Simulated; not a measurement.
NaAg$_{2}$: vacancy hop by nudged elastic band

The command:

```bash
dft run input.yaml --threads 4 --pin off --max-ram 8192MiB --backend cpu --events-out ev --progress --plain --runs-dir out
```

Input:

```yaml
crystal:
  lattice:
    - [0.0, 4.02554, 4.02554]
    - [4.02554, 0.0, 4.02554]
    - [8.05108, 8.05108, 0.0]
  atoms:
    - { symbol: Ag, position: [0.61555835, 0.62907216, 0.31344627] }
    - { symbol: Ag, position: [0.6206971, 0.62509937, 0.06487744] }
    - { symbol: Ag, position: [0.62164318, 0.12618661, 0.31073477] }
    - { symbol: Na, position: [0.00139168, 0.00258928, -0.00061093] }
    - { symbol: Na, position: [0.24766505, 0.25524051, 0.12126671] }
    - { symbol: Ag, position: [0.62417857, 0.61922193, 0.81484716] }
    - { symbol: Ag, position: [0.12442347, 0.62868486, 0.81198031] }
    - { symbol: Ag, position: [0.62513313, 0.62526401, 0.56203916] }
    - { symbol: Ag, position: [0.6218758, 0.12581216, 0.81688548] }
    - { symbol: Na, position: [0.00879406, 0.00019259, 0.49672378] }
    - { symbol: Na, position: [0.25388435, 0.25115373, 0.62253494] }
kpoints:
  mp_grid: { grid: [3, 3, 2] }
magnetization:
  spin_polarized: false
scf:
  occupations: { method: fermi_dirac, width: 0.05 }
hamiltonian:
  pseudopotentials: { kind: paw }
  xc: pbe
basis:
  ecutwfc: 420
neb:
  images: 3
  relax_end_points: true
  climbing: true
  f_tol: 0.05
  max_iterations: 40
  order_check: false
  final_atoms:
    - { symbol: Ag, position: [0.12691609, 0.62436595, 0.31439976] }
    - { symbol: Ag, position: [0.6206971, 0.62509937, 0.06487744] }
    - { symbol: Ag, position: [0.62164318, 0.12618661, 0.31073477] }
    - { symbol: Na, position: [0.00139168, 0.00258928, -0.00061093] }
    - { symbol: Na, position: [0.24766505, 0.25524051, 0.12126671] }
    - { symbol: Ag, position: [0.62417857, 0.61922193, 0.81484716] }
    - { symbol: Ag, position: [0.12442347, 0.62868486, 0.81198031] }
    - { symbol: Ag, position: [0.62513313, 0.62526401, 0.56203916] }
    - { symbol: Ag, position: [0.6218758, 0.12581216, 0.81688548] }
    - { symbol: Na, position: [0.00879406, 0.00019259, 0.49672378] }
    - { symbol: Na, position: [0.25388435, 0.25115373, 0.62253494] }
```

Origin of the cell: a database entry, scaled a little.

The cell is 1×1×2 cells of NaAg2 with one Ag taken out; atom 1 (Ag) hops into the empty site, 2.79 Å away before the end points are relaxed. All atoms were shaken by about 0.02 Å first.

Output (shortened):

```
SCF iter   1: F=—  HF=-59080.189701 eV  Δρ=3.05e-3  dr2=2.38e-1  defer=43
SCF iter   2: F=—  HF=-59080.142611 eV  Δρ=1.64e-3  dr2=1.25e-2  defer=79
SCF iter   3: F=—  HF=-59080.143095 eV  Δρ=1.75e-3  dr2=9.69e-3  defer=79
[… 2 lines left out …]
SCF iter   6: F=—  HF=-59080.140975 eV  Δρ=3.45e-5  dr2=3.07e-6  defer=79
SCF iter   7: F=—  HF=-59080.140975 eV  Δρ=1.57e-5  dr2=5.88e-7  defer=79
SCF iter   8: F=-59080.140975 eV  HF=-59080.140975 eV  Δρ=3.36e-6  dr2=3.05e-8
NEB iter   1: max|band force component| = 3.042e0 eV/Å  barrier→ = 1.0132 eV  barrier← = 1.0834 eV  Δτ_max = 0.1515 Å  (46 SCF iters)
NEB iter   2: max|band force component| = 4.087e-1 eV/Å  barrier→ = 0.5069 eV  barrier← = 0.5771 eV  CI = image 2  Δτ_max = 0.0608 Å  (26 SCF iters)
NEB iter   3: max|band force component| = 2.294e-1 eV/Å  barrier→ = 0.4629 eV  barrier← = 0.5331 eV  CI = image 2  Δτ_max = 0.0667 Å  (22 SCF iters)
NEB iter   4: max|band force component| = 3.586e-2 eV/Å  barrier→ = 0.4477 eV  barrier← = 0.5179 eV  CI = image 2  Δτ_max = 0.0000 Å  (22 SCF iters)
--- NEB band (5 images, 4 band iterations, 116 SCF iterations, 39 more in tests of the images' electronic states and relaxations of end points) ---
  forward barrier  = 0.447693 eV
  backward barrier = 0.517862 eV
  lagrangian_above_aufbau_ev (what the smearing adds, to first order; not taken off the barriers): saddle image -0.015431 eV, end points -0.002757 and -0.010447 eV
  climbing image's point = of an order that was not read
  energies are F+E_penalty+E_count in eV, relative to image 0
  image     s (Å)  Δ vs image 0  max|band force component| (eV/Å)
      0    0.0000      0.000000                                 —
      1    0.7233      0.176865                          1.802e-2
  *   2    1.4468      0.447693                          3.586e-2
      3    2.2037      0.139219                          1.608e-2
      4    2.9604     -0.070169                                 —
```

The converged band:

| image | path over all atoms (Å) | ΔF (eV) | Ag x | y | z (Å) |
| --- | --- | --- | --- | --- | --- |
| 0 | 0.00 | 0.000 | 5.03 | 5.03 | 5.04 |
| 1 | 0.72 | 0.177 | 5.22 | 4.58 | 4.55 |
| 2 | 1.45 | 0.448 | 5.27 | 4.06 | 4.03 |
| 3 | 2.20 | 0.139 | 5.22 | 3.52 | 3.49 |
| 4 | 2.96 | -0.070 | 5.03 | 3.02 | 3.02 |

Relaxed start, forces in eV/Å:

```xyz
11
Lattice="0.000 4.026 4.026 4.026 0.000 4.026 8.051 8.051 0.000" Properties=species:S:1:pos:R:3:forces:R:3 pbc="T T T" image=0
Ag    5.034    5.026    5.035    0.003    0.002   -0.002
Ag    3.029    3.075    5.042    0.008    0.003   -0.010
Ag    3.023    5.025    3.021    0.001    0.002   -0.004
Na    0.071    0.091   -0.057   -0.006   -0.004    0.002
Na    2.041    2.070    1.967    0.002    0.004    0.004
Ag    9.060    9.052    5.033    0.000    0.000    0.001
Ag    9.061    7.040    3.020   -0.003   -0.001    0.002
Ag    7.042    6.976    5.025   -0.008   -0.002    0.010
Ag    7.047    9.052    3.022    0.001   -0.002   -0.001
Na    4.002    3.956    0.045   -0.001   -0.002    0.000
Na    5.974    5.940    2.073    0.004    0.000   -0.002
```

Highest image (2), forces in eV/Å:

```xyz
11
Lattice="0.000 4.026 4.026 4.026 0.000 4.026 8.051 8.051 0.000" Properties=species:S:1:pos:R:3:forces:R:3 pbc="T T T" image=2
Ag    5.269    4.064    4.028    0.036   -0.004    0.007
Ag    2.900    3.053    4.987   -0.023   -0.025    0.024
Ag    2.838    5.064    2.996   -0.028    0.031   -0.036
Na    0.066    0.115   -0.107   -0.007   -0.003    0.004
Na    2.098    1.987    2.024   -0.012   -0.002    0.003
Ag    9.013    9.025    5.038    0.001   -0.002   -0.001
Ag    9.011    7.033    3.038    0.002    0.001    0.002
Ag    6.958    6.991    5.099    0.018    0.007   -0.005
Ag    7.008    9.046    3.013   -0.001   -0.004    0.005
Na    4.173    3.887    0.139    0.006   -0.005    0.004
Na    6.043    6.059    1.980    0.007    0.005   -0.006
```

Relaxed end, forces in eV/Å:

```xyz
11
Lattice="0.000 4.026 4.026 4.026 0.000 4.026 8.051 8.051 0.000" Properties=species:S:1:pos:R:3:forces:R:3 pbc="T T T" image=4
Ag    5.033    3.019    3.021    0.001   -0.001    0.000
Ag    3.006    3.003    4.948    0.007    0.007   -0.002
Ag    3.020    5.031    3.021    0.000    0.001    0.001
Na    0.070    0.064   -0.080   -0.002   -0.001   -0.001
Na    2.037    2.031    1.945   -0.001    0.000    0.002
Ag    9.060    9.057    5.036    0.001    0.000    0.001
Ag    9.061    7.043    3.024   -0.001    0.001   -0.001
Ag    7.063    7.061    5.123   -0.009   -0.009    0.005
Ag    7.049    9.057    3.022   -0.002   -0.001    0.001
Na    4.001    4.004    0.075    0.006    0.002   -0.002
Na    5.973    5.972    2.104    0.001    0.000   -0.002
```

Barrier of this path: 0.45 eV forwards, 0.52 eV backwards, after 4 band iterations.

Caveats: no moments, though an odd count or open d shells may carry them; the k mesh is coarse if the cell is a metal; a small cell with a neutral vacancy and no spin, whose shape can make like sites unlike; the cell is held at a rescaled volume, and strain moves barriers; the hop was drawn among near neighbours and need not be the easiest path; few images and a loose tolerance, and neither the top nor the ends were tested for their order.

The run took 2.6 min on 4 threads of Arm Neoverse V1, on a shared host, peak memory 1.5 GiB, from the program's own first density.
